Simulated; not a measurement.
**A decomposition energy, worked out: MgTeSe3**

Method: DFT PBE, scalar-relativistic, plane waves, PAW. All cells share a 420 eV cutoff and Γ-centred k meshes spaced at most about 0.3 Å⁻¹ (2π included). No spin polarisation.

Formation energies are uncorrected and refer to the elements' standard structures at the same level.

Temperature and zero-point effects are left out. No dispersion correction is applied, so the spacing and binding between layers, chains or molecules are poorly described (MgTeSe3 R3m, TeSe2 C2). These runs have no spin–orbit coupling, which can matter for Te. The reference forms of Se and Te are held partly by dispersion forces, which this level lacks.

A trial structure of MgTeSe3 (reached from: CsHgCl3 type (R3m); relaxed: space group R3m (No. 160), a = 7.574 Å, c = 11.419 Å) has a formation energy of -0.168 eV/atom. At its composition the lowest mixture among the elements and 10 reference phases computed alike (others may be missing) consists of these:

```csv
phase,source,ΔE_f (eV/atom)
MgSe (P6_3mc),Materials Project,-1.261
TeSe2 (C2),Materials Project,-0.010
```

**Question.** Write the balanced decomposition and find its energy per atom, per formula unit and per mole of formula units.

**Answer.** Balancing Mg, Te and Se gives MgTeSe3 → MgSe + TeSe2. The left side holds 5 atoms, and the products take 2/5 (MgSe) and 3/5 (TeSe2) of them. The mixture therefore lies at 2/5 × (-1.261) + 3/5 × (-0.010) = -0.510 eV/atom. The reaction energy is -0.510 − (-0.168) = -0.342 eV/atom. Times 5 atoms that is -1.710 eV per MgTeSe3, and times 96.485 it is -165 kJ per mole of MgTeSe3. Decomposition is downhill, so the trial structure is unstable against this mixture.
